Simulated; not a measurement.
Relaxed-ion elastic tensor of Mg (bcc (W type), Im-3m) in GPa (Voigt order), LDA in a plane-wave PAW code; density 1.87 g/cm³, 21.59 Å³ per atom.

```json
[
 {"": "1", "1": "37.6", "2": "39.2", "3": "39.2", "4": "0.0", "5": "0.0", "6": "0.0"},
 {"": "2", "1": "39.2", "2": "37.6", "3": "39.2", "4": "0.0", "5": "0.0", "6": "0.0"},
 {"": "3", "1": "39.2", "2": "39.2", "3": "37.6", "4": "0.0", "5": "0.0", "6": "0.0"},
 {"": "4", "1": "0.0", "2": "0.0", "3": "0.0", "4": "32.3", "5": "0.0", "6": "0.0"},
 {"": "5", "1": "0.0", "2": "0.0", "3": "0.0", "4": "0.0", "5": "32.3", "6": "0.0"},
 {"": "6", "1": "0.0", "2": "0.0", "3": "0.0", "4": "0.0", "5": "0.0", "6": "32.3"}
]
```

Is the crystal mechanically stable?

No: the smallest eigenvalue of C is -1.6 GPa.

The first step of the workflow began from a Materials Project structure, measured or hypothetical; the Crystallography Open Database copy checked does not list it. It is not the phase usual at ambient conditions (space group No. 194). The LDA relaxation kept the symmetry of its start. At this level the phase is mechanically unstable. As this level gives no gap, shear constants depend on the k-mesh and smearing (Fermi–Dirac, 0.1 eV here).

Potentials: the earlier of the program's two PAW sets. The files were generated under PBE; for other functionals the program regenerates the frozen cores, and for LDA and PBEsol the local potential too.
